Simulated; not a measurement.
HfRh (CsCl type, space group No. 221) under volume change, plane-wave PAW PBE, scaled uniformly.

```json
[
 {"V (Å³/atom)": "15.967", "E − E(relaxed) (meV/atom)": "[?]", "P (GPa)": "[?]"},
 {"V (Å³/atom)": "16.493", "E − E(relaxed) (meV/atom)": "38.1", "P (GPa)": "12.25"},
 {"V (Å³/atom)": "17.019", "E − E(relaxed) (meV/atom)": "9.0", "P (GPa)": "5.64"},
 {"V (Å³/atom)": "17.546", "E − E(relaxed) (meV/atom)": "0.0", "P (GPa)": "0.00"},
 {"V (Å³/atom)": "18.072", "E − E(relaxed) (meV/atom)": "8.1", "P (GPa)": "-4.84"},
 {"V (Å³/atom)": "18.599", "E − E(relaxed) (meV/atom)": "31.1", "P (GPa)": "-8.99"},
 {"V (Å³/atom)": "19.125", "E − E(relaxed) (meV/atom)": "[?]", "P (GPa)": "[?]"}
]
```

Q: Fill in the missing entries.

A: 
- 15.967, E − E(relaxed) (meV/atom): 90.8
- 15.967, P (GPa): 20.03
- 19.125, E − E(relaxed) (meV/atom): 66.6
- 19.125, P (GPa): -12.55

Q: What does a third-order Birch–Murnaghan fit give for V₀, B₀ and B′?

A: V₀ = 17.54 Å³/atom, B₀ = 174 GPa, B′ = 4.2.

Space group Pm-3m (CsCl type). The workflow started from an entry of the Crystallography Open Database (COD). Whether it is the stable phase at ambient conditions was not checked. The cell was relaxed with PBE under the symmetry of its start; its stability against distortions is not shown here. The run is not spin-polarised. Scalar-relativistic: spin–orbit coupling is off unless named, which matters more the heavier the elements.

Potentials: the later of the program's two PAW sets.
